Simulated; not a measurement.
# K3Hg: what symmetry allows forces and stress to be

```yaml
crystal:
  lattice:
    - [-0.09823, 4.73982, 4.73982]
    - [4.86033, 0.19320, 4.44839]
    - [4.86033, 4.44839, 0.19320]
  atoms:
    - { symbol: K, position: [0.25167, 0.24724, 0.25290] }
    - { symbol: K, position: [0.74833, 0.74710, 0.75276] }
    - { symbol: K, position: [0.50000, 0.49794, 0.50206] }
    - { symbol: Hg, position: [0.00000, 0.00772, 0.99228] }
```

Method: DFT PBE, scalar-relativistic, plane waves, PAW.

Plane waves to 420 eV, a k mesh through Γ of 8×8×8 on the computed 4-atom cell and Gaussian smearing (0.10 eV); no spin polarisation.

This distorted cell has space group C2, with 2 operations.

Task: Without a calculation: in which directions can each atom feel a force?

Result: A force must be left unchanged by every operation that keeps its atom in place, so it lies in the space that those operations leave fixed. Atoms that the group maps onto each other feel forces of one size.
```json
{"atom": "K1", "site symmetry": "1", "operations at the site": "1", "equivalent to atom": "1", "allowed force (Cartesian)": "any direction"}
{"atom": "K2", "site symmetry": "1", "operations at the site": "1", "equivalent to atom": "1", "allowed force (Cartesian)": "any direction"}
{"atom": "K3", "site symmetry": "2", "operations at the site": "2", "equivalent to atom": "3", "allowed force (Cartesian)": "along (0.00, -0.71, 0.71)"}
{"atom": "Hg4", "site symmetry": "2", "operations at the site": "2", "equivalent to atom": "4", "allowed force (Cartesian)": "along (0.00, -0.71, 0.71)"}
```

That leaves 5 independent force components of 12, tied by 1 condition that the forces sum to zero, so 4 remain. A relaxation in this cell that keeps the symmetry moves the atoms in these directions alone.

Task: And the stress tensor?

Result: It must be invariant under the point group, which leaves 4 independent components: yy = zz, xz = xy.

Task: Do the computed values obey this?

Result: Yes. Forces (eV/Å):
```
K1   0.124 -0.043 -0.022
K2  -0.124  0.022  0.043
K3   0.000  0.005 -0.005
Hg4  0.000  0.016 -0.016
```

Stress (GPa, compression positive, xx yy zz yz xz xy): 0.28 0.21 0.21 -0.40 0.08 0.08. The program imposes the same operations on density, forces and stress, so this confirms the analysis and is no independent test of the calculation.

Spin–orbit coupling is left out, which can shift energies with elements as heavy as these.

Time and hardware: the PBE single point behind this (4 atoms in its input) took 40 s (wall time) on one thread (processor not recorded). Launch command: `dft run input.yaml --threads 1 --pin off --max-ram 1331MiB --backend cpu --events-out ev --progress --plain --runs-dir out`. The program was a development build.
